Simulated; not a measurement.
## MgPa in the NaTl-type structure

Level of theory: DFT, PBEsol, scalar-relativistic, collinear spin; plane waves to 420 eV with PAW datasets, Γ-centred 8×8×8 mesh, 0.05 eV Gaussian smearing; PAW files: the program's generated set soft_2.

```cif
data_structure
_symmetry_space_group_name_H-M 'Fd-3m:1'
_symmetry_Int_Tables_number 227
_cell_length_a 7.1692
_cell_length_b 7.1692
_cell_length_c 7.1692
_cell_angle_alpha 90.000
_cell_angle_beta 90.000
_cell_angle_gamma 90.000
_cell_volume 368.48
loop_
_atom_site_label
_atom_site_type_symbol
_atom_site_symmetry_multiplicity
_atom_site_Wyckoff_symbol
_atom_site_fract_x
_atom_site_fract_y
_atom_site_fract_z
_atom_site_occupancy
Pa1 Pa 8 a 0.25000 0.25000 0.25000 1
Mg1 Mg 8 b 0.00000 0.00000 0.50000 1
```

The start was a prototype's sites filled with these elements, not a measured cell.

Magnetic state: non-magnetic, site spin moments none.

The cell above was scaled in volume, its shape and atoms being fixed by the lattice's symmetry. Energies are counted from the cell above.

Cell and atoms are those of this level's equilibrium.

```csv
V (Å³/atom),ΔE (meV/atom),P (GPa)
22.11,6.6,2.4
22.57,?,?
23.03,0.0,-0.1
23.49,1.8,-1.2
23.95,7.1,-2.4
```

Problem. Fill in the withheld row.

Solution. ΔE (meV/atom): 1.6, P (GPa): 1.1.

Problem. Can a bulk modulus be trusted from these points?

Solution. No. The energies are smooth (scatter 0.01 meV/atom), but the fit's B0′ of -1.6 is out of the usual range: the curve is too flat or too lopsided over this range, or mesh noise enters, and a third-order form can't fix it.

These numbers lack spin–orbit coupling. The starting moments died out; a magnetic state reached from other starts isn't excluded. The run is a metal.

Run times: 5 of the runs behind this (inputs of 4 atoms) took 14 to 34 s of wall time each (median 15 s), on 4 threads (processor not recorded). The program was a development build.
